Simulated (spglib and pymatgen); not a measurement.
Space group P4/mmm (No. 123); a = b = 3.041 Å, c = 3.410 Å, α = β = γ = 90.00°

```json
[
 {"atom": "Ta", "site": "1d", "symmetry": "4/mmm", "x": "0.5000", "y": "0.5000", "z": "0.5000"},
 {"atom": "Ru", "site": "1a", "symmetry": "4/mmm", "x": "0.0000", "y": "0.0000", "z": "0.0000"}
]
```

Q: List the spots of the zero-order Laue zone for the beam along [011].

A: one of each Friedel pair, out to 0.99 1/Å (kinematic intensities, thin crystal, no double diffraction; above 0.5 % of the strongest):

```json
[
 {"hkl": "100", "g (1/Å)": "0.329", "d (Å)": "3.041", "I (%)": "2.3"},
 {"hkl": "0 1 -1", "g (1/Å)": "0.441", "d (Å)": "2.270", "I (%)": "100"},
 {"hkl": "1 1 -1", "g (1/Å)": "0.550", "d (Å)": "1.819", "I (%)": "1.0"},
 {"hkl": "1 -1 1", "g (1/Å)": "0.550", "d (Å)": "1.819", "I (%)": "1.0"},
 {"hkl": "200", "g (1/Å)": "0.658", "d (Å)": "1.520", "I (%)": "49"},
 {"hkl": "2 1 -1", "g (1/Å)": "0.792", "d (Å)": "1.263", "I (%)": "33"},
 {"hkl": "2 -1 1", "g (1/Å)": "0.792", "d (Å)": "1.263", "I (%)": "33"},
 {"hkl": "0 2 -2", "g (1/Å)": "0.881", "d (Å)": "1.135", "I (%)": "26"},
 {"hkl": "1 2 -2", "g (1/Å)": "0.941", "d (Å)": "1.063", "I (%)": "0.6"},
 {"hkl": "1 -2 2", "g (1/Å)": "0.941", "d (Å)": "1.063", "I (%)": "0.6"},
 {"hkl": "300", "g (1/Å)": "0.987", "d (Å)": "1.014", "I (%)": "0.6"}
]
```

Structure: Materials Project mp-1601, relaxed with DFT. (spglib and pymatgen; tolerance 0.01 Å.)
